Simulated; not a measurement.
Starting cell, MgCl2 (CdI2 type):

```
MgCl2
1.0
    3.56521     0.00000     0.00000
   -1.78260     3.08756     0.00000
    0.00000     0.00000    11.37844
Mg Cl
2 4
Direct
  0.00000   0.00000   0.00000
  0.00000   0.00000   0.50000
  0.33333   0.66667   0.11970
  0.33333   0.66667   0.61970
  0.66667   0.33333   0.38030
  0.66667   0.33333   0.88030
```

The atoms are displaced by Q × the pattern below (from a DFPT mode at A = (0.0, 0.0, 0.5), largest move 1; Q in Å), at fixed cell. (q is in reciprocal vectors of the primitive cell; the cell shown is doubled to hold the pattern.)

```json
[
 {"atom": "Cl3", "x": "0.000", "y": "0.000", "z": "-1.000"},
 {"atom": "Cl4", "x": "0.000", "y": "0.000", "z": "1.000"},
 {"atom": "Cl5", "x": "0.000", "y": "0.000", "z": "-1.000"},
 {"atom": "Cl6", "x": "0.000", "y": "0.000", "z": "1.000"}
]
```

Atoms not listed stay in place.

Level of theory: LDA (plane waves to 420 eV, PAW, scalar-relativistic). k mesh 11×11×3 (Γ-centred), Fermi-Dirac smearing 0.05 eV. Energies are smeared free energies. MgCl2 was relaxed with its symmetry unable to fall. The zero of ΔE is the undisplaced structure.

### Question
Give the computed ΔE (meV/cell) at Q (Å) = -0.083, -0.033, -0.017, 0.017, 0.033, 0.083.

### Answer
```csv
Q (Å),ΔE (meV/cell)
-0.083,100.5
-0.033,16.1
-0.017,4.0
0.017,4.0
0.033,16.1
0.083,100.5
```

(For displaced atoms, the force is minus the slope of the energy, and its curvature is a force constant, which sets phonon frequencies.)
